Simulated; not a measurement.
A starting guess for CdTe:

```
CELL_PARAMETERS angstrom
      0.00000     3.31833     3.31833
      3.31833     0.00000     3.31833
      3.31833     3.31833     0.00000
ATOMIC_POSITIONS crystal
  Te 0.75000 0.75000 0.75000
  Cd 0.00000 0.00000 0.00000
```

Task: What pressure does DFT-PBE with PAW potentials find here?

Result: -0.3 GPa.

Task: Cell and atoms are relaxed under the start's symmetry. What changes?

Result: The volume shrinks by 0.8 % and the energy changes by 0 meV/atom; space group F-43m. Structure at the end of this first relaxation, on a coarse k-mesh:
```
CELL_PARAMETERS angstrom
      0.00000     3.30954     3.30954
      3.30954     0.00000     3.30954
      3.30954     3.30954     0.00000
ATOMIC_POSITIONS crystal
  Te 0.75000 0.75000 0.75000
  Cd 0.00000 0.00000 0.00000
```

The PBE relaxation kept the symmetry of its start. Scalar-relativistic: spin–orbit coupling is off unless named, which matters more the heavier the elements.

Potentials: the later of the program's two PAW sets.
